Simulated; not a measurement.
A decomposition energy, worked out: Ta2Al3Sn

Method: DFT PBE, scalar-relativistic, plane waves, PAW. Settings: cutoff 420 eV, Γ-centred meshes spaced at most about 0.3 Å⁻¹, and about 0.25 Å⁻¹ or finer for metals (2π included), Gaussian smearing. No spin polarisation.

Energies over the elements count from the elements' standard structures at the same level, with no fitted energy shifts. The references include grey tin.

These are static total energies at zero pressure. These runs have no spin–orbit coupling, which can matter for Ta.

A trial structure of Ta2Al3Sn (reached from: Mn3CoAs2 type (P-4m2); relaxed: space group P-4m2 (No. 115), a = 3.901 Å, c = 7.171 Å) has a formation energy of 0.204 eV/atom. At its composition the lowest mixture among the elements and 4 reference phases computed alike (others may be missing) consists of these:

| phase | source | ΔE_f (eV/atom) |
| --- | --- | --- |
| Sn (solid) | element | 0.000 |
| TaAl3 (I4/mmm) | COD | -0.314 |
| Ta2Al (P4_2/mnm) | Materials Project | -0.249 |

Question: Write the balanced decomposition and find its energy per atom, per formula unit and per mole of formula units.

Answer: Balancing Ta, Al and Sn gives 5 Ta2Al3Sn → 5 Sn + 4 TaAl3 + 3 Ta2Al. The left side holds 30 atoms, and the products take 5/30 (Sn), 16/30 (TaAl3) and 9/30 (Ta2Al) of them. The mixture therefore lies at 5/30 × (0.000) + 16/30 × (-0.314) + 9/30 × (-0.249) = -0.242 eV/atom. The reaction energy is -0.242 − (0.204) = -0.446 eV/atom. Times 6 atoms that is -2.676 eV per Ta2Al3Sn, and times 96.485 it is -258 kJ per mole of Ta2Al3Sn. Decomposition is downhill, so the trial structure is unstable against this mixture.
